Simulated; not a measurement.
SmCrO3:
```
SmCrO3
1.0
    3.79172     0.00000     0.00000
    0.00000     3.79172     0.00000
    0.00000     0.00000     3.79172
Cr Sm O
1 1 3
Direct
  0.50000   0.50000   0.50000
  0.00000   0.00000   0.00000
  0.50000   0.50000   0.00000
  0.00000   0.50000   0.50000
  0.50000   0.00000   0.50000
```
Starting moments (μB, in the order of the atoms Cr Sm O O O): 2.3 5.6 0.0 0.0 0.0.

Relaxed with PBEsol. Special points in fractions of this cell's reciprocal vectors: Γ (0.000, 0.000, 0.000); X (0.000, 0.500, 0.000); M (0.500, 0.500, 0.000); R (0.500, 0.500, 0.500).

Q: List the band energies nearest the Fermi level at these points for plane-wave PAW PBEsol.

A: In eV from the Fermi level; about four levels below and three above (degenerate sets whole), none deeper than 8.9 eV; points with the same levels are listed once.

```json
[
 {"k": "Γ ↑", "below": "-0.54 -0.25 -0.25 -0.25", "above": "0.18 0.18 0.18"},
 {"k": "X ↑", "below": "-0.44 -0.31 -0.31 -0.17", "above": "0.31 0.31 0.42"},
 {"k": "M ↑", "below": "-0.12 -0.11 -0.04 -0.04", "above": "1.39 4.70 4.74"},
 {"k": "R ↑", "below": "-0.49 -0.49 -0.49 -0.46", "above": "0.15 0.15 0.15"},
 {"k": "Γ ↓", "below": "-3.53 -3.53 -3.53 -2.44 -2.44 -2.44", "above": "0.10 0.10 0.10"},
 {"k": "X ↓", "below": "-4.51 -4.51 -3.02 -3.02", "above": "0.28 1.81 1.97 1.97"},
 {"k": "M ↓", "below": "-4.43 -3.70 -3.70 -2.24", "above": "2.03 2.03 2.33"},
 {"k": "R ↓", "below": "-5.74 -5.74 -5.74 -2.18 -2.18 -2.18", "above": "2.61 2.61 2.61"}
]
```

Space group Pm-3m (cubic perovskite). The workflow started from an entry of the Crystallography Open Database (COD). At ambient conditions SmCrO3 is an orthorhombic, distorted perovskite, so this cubic cell is an idealised one. The PBEsol relaxation kept the symmetry of its start; whether a distortion lowers the energy is not shown. The final state is ferromagnetic, the only order run, not a proven ground state. Caveat: open 4f shells can settle in a state that is not the lowest. No Hubbard U is applied. Real SmCrO3 is an antiferromagnetic insulator; the metallic levels here are not its true electronic structure, as semilocal functionals without U tend to leave partly filled 4f bands at the Fermi level. Spin–orbit coupling is left out wherever it is not named.

Potentials: the later of the program's two PAW sets.
